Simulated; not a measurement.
A sheet of Ge$_{2}$H (diamond (111) sheet of 2 bilayers, P-3m1 in the vacuum cell, 6 atoms) under equal strain ε along x and y, atoms relaxed, PBE (plane waves, PAW). Strained cells keep size and symmetry, so buckling is not allowed; words on stability below refer to the unstrained layer.

```tsv
ε (%)	tension xx (N/m)	gap on the k-mesh (eV)
-4	-5.23	1.17
-2	?	?
0	0.00	0.59
2	1.96	0.35
4	3.54	0.14
```

Problem. Fit the shown tensions and predict the withheld one.

Solution. A parabola gives σ = -0.01 + 109.5ε + (-523)ε² N/m, whose slope estimates C11 + C12. At ε = -0.02 that is -2.41 N/m. The run itself gave -2.38 N/m.

Problem. Do the same for the gap, with a straight line.

Solution. E_g = 0.63 + (-12.99)ε eV gives 0.89 eV. The run gave 0.87 eV.

The layer was typed in or built on a layer type; whether it exists free-standing was not checked. The cell was relaxed with PBE under the symmetry of its start; its stability against distortions is not shown here. Scalar-relativistic: spin–orbit coupling is off unless named, which matters more the heavier the elements.

Potentials: the later of the program's two PAW sets.
